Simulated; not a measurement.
MgO:
```yaml
crystal:
  lattice:
    - [0.00000, 2.10711, 2.10711]
    - [2.10711, 0.00000, 2.10711]
    - [2.10711, 2.10711, 0.00000]
  atoms:
    - { symbol: Mg, position: [0.00000, 0.00000, 0.00000] }
    - { symbol: O, position: [0.50000, 0.50000, 0.50000] }
```

Tensor components refer to the Cartesian frame of this cell.

### Question
Give the high-frequency dielectric tensor and the Born effective charge tensors of the independent atoms from DFPT, plane-wave PAW PBEsol.

### Answer

ε∞:
```
3.25  0.00  0.00
0.00  3.25  0.00
0.00  0.00  3.25
```
Z* of atom 1 (Mg), rows: field, columns: displacement, in e:
```
1.98  0.00  0.00
0.00  1.98  0.00
0.00  0.00  1.98
```
Z* of atom 2 (O), rows: field, columns: displacement, in e:
```
-1.98   0.00   0.00
 0.00  -1.98   0.00
 0.00   0.00  -1.98
```

Space group Fm-3m (rock salt). Symmetry was held in the PBEsol relaxation; phonons on a q-mesh show no instability. The volume moved by -16 % from the start of the relaxation.

Potentials: the later of the program's two PAW sets.
